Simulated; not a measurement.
# PaSb in the antiNiAs structure

Method: PBEsol, scalar-relativistic; collinear spin; PAW, 420 eV, 10×10×4 k-mesh, Gaussian smearing of 0.05 eV; PAW files: the program's generated set soft_2.

```
CELL_PARAMETERS angstrom
4.02814 0.00000 0.00000
-2.01407 3.48847 0.00000
0.00000 0.00000 7.87813
ATOMIC_POSITIONS crystal
Pa 0.33333 0.66667 0.25000
Pa 0.66667 0.33333 0.75000
Sb 0.00000 0.00000 0.00000
Sb 0.00000 0.00000 0.50000
```

This is a trial structure: such lanthanide and actinide compounds mostly take the rock-salt structure.

Magnetic state: non-magnetic, site spin moments none.

Problem. Which orbitals carry the states at the Fermi level, and how many states are there?

Solution. Within 0.1 eV of it: Pa 5f 79 %, Pa 6d 17 % (shares among the projected shells). The density of states at the Fermi level is about 6.8 states/eV per cell, averaged over 0.3 eV.

Density of states (tetrahedra, averaged over 0.3 eV; states/eV per cell of 4 atoms; energy in eV from the Fermi level; projections on Löwdin-orthogonalised atomic orbitals, summed over sites):

```csv
E,total,Pa 5f up,Pa 5f down,Sb 5p,Pa 6d up,Pa 6d down
-5.50,0.0,0.0,0.0,0.0,0.0,0.0
-5.20,0.1,0.0,0.0,0.0,0.0,0.0
-4.90,0.5,0.0,0.0,0.2,0.1,0.1
-4.60,1.1,0.0,0.0,0.5,0.2,0.2
-4.30,2.3,0.0,0.0,1.1,0.4,0.4
-4.00,2.4,0.1,0.1,1.1,0.4,0.4
-3.70,2.6,0.1,0.1,1.3,0.4,0.4
-3.40,3.0,0.1,0.1,1.5,0.5,0.5
-3.10,5.3,0.1,0.1,2.5,1.1,1.1
-2.80,4.4,0.1,0.1,2.0,0.9,0.9
-2.50,2.7,0.1,0.1,1.2,0.6,0.6
-2.20,3.5,0.2,0.2,1.7,0.6,0.6
-1.90,5.2,0.4,0.4,2.6,0.8,0.8
-1.60,5.5,0.6,0.6,2.5,0.8,0.8
-1.30,1.4,0.2,0.2,0.6,0.2,0.2
-1.00,1.1,0.1,0.1,0.2,0.3,0.3
-0.70,2.6,0.4,0.4,0.2,0.7,0.7
-0.40,4.1,1.0,1.0,0.2,0.9,0.9
-0.10,6.5,2.3,2.3,0.2,0.7,0.7
0.20,15.4,6.9,6.9,0.1,0.6,0.6
0.50,22.7,10.6,10.6,0.1,0.7,0.7
0.80,31.2,14.7,14.7,0.2,0.7,0.7
1.10,7.6,3.1,3.1,0.2,0.6,0.6
1.40,6.6,1.9,1.9,0.6,1.1,1.1
1.70,6.8,1.5,1.5,0.9,1.3,1.3
2.00,3.3,0.5,0.5,0.4,1.0,1.0
2.30,2.3,0.1,0.1,0.1,0.8,0.8
```

Scalar-relativistic only: spin–orbit splittings of the heavy atoms' levels are missing. The run wasn't fully tested for a lower electronic state. The starting moments died out; a magnetic state reached from other starts isn't excluded.

Cost: a run of the calculation behind this (4 atoms in its input, 2 SCF iterations) took 34 s (wall time) on 4 threads of Arm Neoverse V1, with a peak memory of 1.1 GiB. Launch command: `dft run input.yaml --threads 4 --pin off --max-ram 4096MiB --backend cpu --events-out ev --progress --plain --runs-dir out`. The host was shared, so the time is rough. The program was a development build.
